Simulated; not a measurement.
A run. Input:

Input:
```yaml
crystal:
  lattice:
    - [3.2282026482, 0.0, 0.0]
    - [-1.6141013241, 2.7957055019, 0.0]
    - [0.0, 0.0, 5.147891835]
  atoms:
    - { symbol: Mg, position: [0.3333333333, 0.6666666667, 0.25] }
    - { symbol: Mg, position: [0.6666666667, 0.3333333333, 0.75] }
kpoints:
  mp_grid: { grid: [15, 15, 8] }
  band_path:
    path:
      - [[0.0, 0.0, 0.0], [0.5, 0.0, 0.0], [0.3333333333, 0.3333333333, 0.0], [0.0, 0.0, 0.0], [0.0, 0.0, 0.5], [0.5, 0.0, 0.5], [0.3333333333, 0.3333333333, 0.5], [0.0, 0.0, 0.5]]  # Γ-M-K-Γ-A-L-H-A
      - [[0.5, 0.0, 0.5], [0.5, 0.0, 0.0]]  # L-M
      - [[0.3333333333, 0.3333333333, 0.5], [0.3333333333, 0.3333333333, 0.0]]  # H-K
    npoints: 12
hamiltonian:
  xc: r2scan
  dispersion: d4
  pseudopotentials: { paw: { folder: ./paw }, kind: paw }
scf:
  n_extra_bands: 8
  convergence: { dr2_threshold: 0.0000000001 }
  occupations: { method: gaussian, width: 0.1 }
checkpoint: { write: metal.run }
output:
  forces: true
  stress: true
  eigenvalues: true
  cutoff_correction: 700 eV
  dos:
    e_range: [-15.0, 12.0]
    de: 0.05
    nscf_kmesh: { grid: [22, 22, 12] }
    projected: { site_lists: { cell: [Mg] } }
```

Output (shortened):

```
Pseudopotential: Mg, paw, valence charge 10
Functional definition: r2SCAN
Crystal: 2 atoms, lattice volume = 46.460 Å³
Basis set: ecut = 500 eV, 1165 PW (Γ), exchange–correlation on 96×96×160 points (64 copies of the dense FFT grid, shifted against one another)
Bands: 18, of which v1, the nominal top of the filled ones, is band 10 counted from 1 (9 counted from 0)
Symmetry: 24 space group operations
Space group: P63/mmc (ITA 194), of the structure as read, at distance tolerance 3.6e-5 Å
k-points: 135 of 1800
iter 1 solved again at ethr=5.65e-4 eV; its pass at ethr=3.10e-3 eV (dr2=1.13e-1 eV) is discarded
SCF iter   1: F=—  HF=-3852.814385 eV  |F-HF|=—  |Δ(HF+E_count)|=         —  Δρ=1.47e-2  dr2=1.13e-1  dr2_τ=5.21e-4  ethr=5.65e-4  ⟨swp⟩=1.7  Hψ=16739  notcnv=0
preconditioner: auto → none
SCF iter   2: F=—  HF=-3852.904064 eV  |F-HF|=—  |Δ(HF+E_count)|=   8.97e-2  Δρ=1.08e-2  dr2=6.94e-2  dr2_τ=2.26e-4  ethr=5.64e-4  ⟨swp⟩=2.0  Hψ=3782  notcnv=0
SCF iter   3: F=—  HF=-3852.923382 eV  |F-HF|=—  |Δ(HF+E_count)|=   1.93e-2  Δρ=2.16e-3  dr2=8.13e-4  dr2_τ=5.00e-5  ethr=3.47e-4  ⟨swp⟩=2.0  Hψ=3779  notcnv=0
SCF iter   4: F=—  HF=-3852.923293 eV  |F-HF|=—  |Δ(HF+E_count)|=   8.84e-5  Δρ=2.52e-4  dr2=1.91e-5  dr2_τ=1.69e-6  ethr=4.07e-6  ⟨swp⟩=2.0  Hψ=3514  notcnv=0
SCF iter   5: F=—  HF=-3852.923327 eV  |F-HF|=—  |Δ(HF+E_count)|=   3.38e-5  Δρ=4.49e-5  dr2=8.99e-7  dr2_τ=2.06e-8  ethr=9.55e-8  ⟨swp⟩=3.0  Hψ=3806  notcnv=0
SCF iter   6: F=—  HF=-3852.923328 eV  |F-HF|=—  |Δ(HF+E_count)|=   3.79e-7  Δρ=1.18e-5  dr2=8.25e-8  dr2_τ=1.84e-9  ethr=4.49e-9  ⟨swp⟩=1.0  Hψ=2438  notcnv=0
SCF iter   7: F=-3852.923328 eV  HF=-3852.923328 eV  |F-HF|=5.00e-11  |Δ(HF+E_count)|=   4.13e-8  Δρ=4.26e-7  dr2=7.65e-11  dr2_τ=3.05e-12  ethr=1.00e-12  ⟨swp⟩=4.1  Hψ=9421  notcnv=0
the search or the solves at the SCF's close seem to have found levels that the self-consistency loop had missed (the run counts 2) …
WARN: dispersion: an atom stands within reach of a switch of its C6 between two reference coordination numbers of its element …
SCF 1 converged in 7 iterations: F = -3852.923328 eV  dr2 = 7.65e-11
NSCF: frozen V_eff on 111 k-points
NSCF: frozen V_eff on 364 k-points
SCF converged after 7 iterations
Free energy (F): -3852.923328 eV
Harris-Foulkes:  -3852.923328 eV  (|F-HF|=5.00e-11)
Internal energy: -3852.919363 eV  (E = F + TS)
E sigma→0 (E₀):  -3852.921345 eV
Entropy (-TS):   -0.003965 eV (-1.982 meV/atom)
Estimated correction to a cutoff of 700 eV: -0.003342 eV
Fermi energy:    5.535546 eV
--- Per-component energies (eV) ---
  E_band       = -746.316272
  E_kinetic    = 136.846288
  E_local      = -3440.503974  (includes V_loc(G=0)·N_el)
  E_nonlocal   = 391.501653
  E_hartree    = 1174.634685
  E_xc         = -47.806628
  E_vxc        = -68.885521  (∫ρ·V_xc dr)
  E_paw        = -610.002864  (= ΣΔE_a)
  E_vpaw       = -118.796823  (= ΣTr[D̂ρ^β])
  E_aug_tail   = -0.000044  (compensation charges beyond the density's cutoff)
  E_vtau       = 4.252475  (kinetic-family band-sum trace: ∫τ·v_τ [+ j·A + Jᵃ·Aᵃ] dr)
  E_ewald      = -1457.422785
  E_disp       = -0.113277  (pairwise vdW)
  E_core_change = -0.052416  (= ΣΔE_core)
  E_smearing   = -0.003965  (= −TS)
  E_closure    =  0.000000  (closes the sum)
  Σ components = -3852.923328   (vs F -3852.923328, Δ=0.00e0)
  [band-id]    e_kinetic+e_local+e_nonlocal+2·e_hartree+e_vxc+e_vpaw+e_augmentation_tail+e_vtau = -746.316576   (vs E_band -746.316272, Δ=-3.04e-4)
--- Forces (eV/Å), atoms counted from 1 ---
  atom   1  Mg     0.00000000     0.00000000     0.00000000
  atom   2  Mg     0.00000000     0.00000000     0.00000000
  max |Σ_I F_I| component: 1.85e-17 eV/Å
--- Stress (GPa, compression-positive) ---
        0.000267       0.000000       0.000000
        0.000000       0.000267       0.000000
        0.000000       0.000000      -0.006643
  P = ⅓ Tr σ = -0.0020 GPa (-0.020 kbar)
--- Band table (eV; the first three rows and the last of 135) ---
  k-point 0: bands = ["-73.4812", "-73.4781", "-38.5943", "-38.5657", "-38.5657", "-38.5602", "-38.5602", "-38.5594", "-1.8061", "3.7517", "4.5166", "16.9419", "16.9419", "17.0619", "17.0619", "18.0950", "19.6639", "21.0814"]
  k-point 1: bands = ["-73.4810", "-73.4782", "-38.5929", "-38.5655", "-38.5655", "-38.5607", "-38.5605", "-38.5605", "-1.7109", "2.7225", "5.7098", "17.0153", "17.0153", "17.1237", "17.1237", "17.3690", "19.7238", "19.9005"]
  k-point 2: bands = ["-73.4807", "-73.4785", "-38.5892", "-38.5649", "-38.5649", "-38.5645", "-38.5610", "-38.5610", "-1.4259", "1.5538", "7.3700", "15.4435", "17.2256", "17.2256", "17.3007", "17.3007", "19.6952", "19.8822"]
  k-point 134: bands = ["-73.4778", "-73.4778", "-38.5867", "-38.5867", "-38.5789", "-38.5789", "-38.5658", "-38.5658", "5.6585", "5.6585", "6.1215", "6.1215", "7.3094", "7.3094", "17.4461", "17.4461", "17.5394", "17.5394"]
```

Cost: around 28 core-seconds (rough) on shared cores.

Space group P6_3/mmc (hcp (Mg type)). Symmetry was held in the r²SCAN+D4 relaxation. The pairwise dispersion correction was not fitted to metals.

Potentials: the earlier of the program's two PAW sets. The files were generated under PBE; for other functionals the program regenerates the frozen cores, and for LDA and PBEsol the local potential too.

The program is a plane-wave DFT code.
